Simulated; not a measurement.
TiPbO3:
```
CELL_PARAMETERS angstrom
      3.93496     0.00000     0.00000
      0.00000     3.93496     0.00000
      0.00000     0.00000     3.93496
ATOMIC_POSITIONS crystal
  Pb 0.00000 0.00000 0.00000
  Ti 0.50000 0.50000 0.50000
  O  0.00000 0.50000 0.50000
  O  0.50000 0.50000 0.00000
  O  0.50000 0.00000 0.50000
```

Relaxed with r²SCAN. Special points in fractions of this cell's reciprocal vectors: Γ (0.000, 0.000, 0.000); X (0.000, 0.500, 0.000); M (0.500, 0.500, 0.000); R (0.500, 0.500, 0.500).

### Question
List the band energies nearest the valence-band maximum at these points for DFT-r²SCAN with spin–orbit coupling with PAW potentials.

### Answer
In eV from the valence-band maximum; about four levels below and three above (degenerate sets whole), none deeper than 8.9 eV; points with the same levels are listed once.

```json
[
 {"k": "Γ", "below": "-1.11 -1.11 -1.11 -1.11", "above": "1.88 1.88 1.88 1.88"},
 {"k": "X", "below": "-1.11 -1.11 0.00 0.00", "above": "1.90 1.90 2.83 2.83"},
 {"k": "M", "below": "-1.51 -1.51 -0.46 -0.46", "above": "3.57 3.57 3.59 3.59"},
 {"k": "R", "below": "-0.50 -0.50 -0.50 -0.50", "above": "3.71 3.71 3.97 3.97 3.97 3.97"}
]
```

Space group Pm-3m (cubic perovskite). This is a known high-temperature phase of the composition, computed here at zero pressure and temperature. The r²SCAN relaxation kept the symmetry of its start. At this level the phase is dynamically unstable (imaginary phonons). The run is not spin-polarised.

Potentials: the later of the program's two PAW sets.
